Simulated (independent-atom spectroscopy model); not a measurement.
**NaSiSbCO₇: electron backscattering and penetration**

Material: NaSiSbCO₇, density 3.033 g/cm³ (from a DFT-relaxed cell). Monte Carlo simulation with 6000 electron tracks, free-atom Dirac elastic cross sections and the Joy-Luo stopping power; no straggling, secondaries or channelling.

Beam tilt 60° from the normal.

| beam (keV) | backscatter coefficient | mean exit energy / beam energy | depth holding 99 % of tracks (nm) | median deposition depth (nm) | radius holding 90 % of exits (nm) |
| --- | --- | --- | --- | --- | --- |
| 10 | 0.43 | 0.74 | 820 | 220 | 560 |
| 25 | 0.46 | 0.75 | 3800 | 1000 | 2600 |
| 50 | 0.46 | 0.76 | 12000 | 3400 | 8400 |

Run: 1.3 s of CPU time on 1 thread of Intel(R) Xeon(R) Processor @ 2.60GHz (shared host), peak memory 0.87 GiB.
